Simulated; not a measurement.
As₂Pt in space group Pa-3 (No. 205; Pt on 4a, As on 8c) under volume change, the unnamed program at the PBEsol level (PAW), shape and atoms relaxed at each volume.

```
V (Å³/atom)  E − E(relaxed) (meV/atom)  P (GPa)
-----------  -------------------------  -------
16.219                             [?]      [?]
16.754                             [?]      [?]
17.289                             8.3     5.12
17.824                             0.0     0.00
18.358                             7.3    -4.27
18.893                            27.7    -7.83
19.428                            59.0   -10.78
```

What belongs in the gaps?


- 16.219, E − E(relaxed) (meV/atom): 84.7
- 16.219, P (GPa): 18.59
- 16.754, E − E(relaxed) (meV/atom): 35.3
- 16.754, P (GPa): 11.25

What does a third-order Birch–Murnaghan fit give for V₀, B₀ and B′?

V₀ = 17.82 Å³/atom, B₀ = 155 GPa, B′ = 5.0.

The PBEsol relaxation kept the symmetry of its start. No spin polarisation was allowed. Scalar-relativistic: spin–orbit coupling is off unless named, which matters more the heavier the elements.

Potentials: the later of the program's two PAW sets.
